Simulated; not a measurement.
V₂W, one geometry under several settings

The cell: V₂W in a generated model structure, strained or displaced out of its symmetry, 3 atoms, 20.56 Å³ an atom.

```
W V
1.0
    -2.96692    0.03519    3.24954
    -0.05904    3.27102    3.22569
    -2.96467    3.29263    0.03743
W V
1 2
Direct
  0.53383 0.03311 0.93236
  0.73824 0.27537 0.18921
  0.22580 0.80893 0.63010
```

DFT with all electrons, full-potential LAPW; PBE, scalar-relativistic, point nuclei, basis target 0.025 meV an atom. Sampling: 2×2×2 (shift 0.5, 0.5, 0.5) k-points, Fermi–Dirac smearing of 0.15 eV. Collinear spin, started from 0, 3, -3 μB on the atoms as listed. The k mesh is very coarse, so the numbers hold for this mesh alone. A lower state of the open shells, or another order of moments, may exist. Atoms are numbered as listed.

(1) Predict forces, stress and pressure. Where do the moments end?

(2) The same cell and mesh with Dirac core shells (W 2p 3d 3p 4d 4p; V 2p): how does the result move from the first run?

Results:

(1) 
Forces in eV/Å:
```
W1   1.590 -0.079 -0.340
V2   0.171  0.481  0.592
V3  -1.761 -0.401 -0.253
```

Pressure -13.98 GPa; stress xx yy zz yz xz xy (GPa, compression positive): -9.24 -16.22 -16.48 -1.07 2.13 1.29.

Absolute spin moment 2.81 μB a cell, net 0.12; in the spheres V2 1.21, V3 -1.05.

(2) The pressure goes from -13.98 to -13.97 GPa (+0.013), and the forces stay within 0.001 eV/Å. Absolute spin moment 2.82 μB a cell, net 0.12; in the spheres V2 1.21, V3 -1.05.

Time and hardware: of two timed runs behind this (PBE single point; inputs of 3 atoms), the shorter took 64 s of wall time and the longer 2.2 min, on one thread (processor not recorded). Launch command: `dft run in.yaml --backend cpu --pin off --plain --threads 1 --events-out e.ndjson --runs-dir o`. The hosts were shared, and the program was a development build.
